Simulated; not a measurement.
A starting guess for Zr2Ge:

```xyz
6
Lattice="4.6253 0.0000 0.0000 -2.3127 4.0056 0.0000 0.0000 0.0000 5.6673" Properties=species:S:1:pos:R:3 pbc="T T T"
Ge     0.0000     2.6704     1.4168
Ge     2.3127     1.3352     4.2505
Zr     0.0000     0.0000     0.0000
Zr     0.0000     0.0000     2.8336
Zr     0.0000     2.6704     4.2505
Zr     2.3127     1.3352     1.4168
```

Question: What pressure does PBE in a plane-wave PAW code find here?

Answer: 17.6 GPa.

Question: Cell and atoms are relaxed under the start's symmetry. What changes?

Answer: The volume grows by 12.2 % and the energy changes by -118 meV/atom; space group P6_3/mmc. Structure at the end of this first relaxation, on a coarse k-mesh:
```xyz
6
Lattice="4.8655 0.0000 0.0000 -2.4328 4.2137 0.0000 0.0000 0.0000 5.7462" Properties=species:S:1:pos:R:3 pbc="T T T"
Ge     0.0000     2.8091     1.4366
Ge     2.4328     1.4046     4.3097
Zr     0.0000     0.0000     0.0000
Zr     0.0000     0.0000     2.8731
Zr     0.0000     2.8091     4.3097
Zr     2.4328     1.4046     1.4366
```

The cell is a constructed one: a structure type filled with these elements; neither database checked (COD, Materials Project) lists it. Whether it is the stable phase at ambient conditions was not checked. The cell was relaxed with PBE under the symmetry of its start; whether a distortion lowers the energy is not shown. No spin polarisation was allowed.

Potentials: the later of the program's two PAW sets.
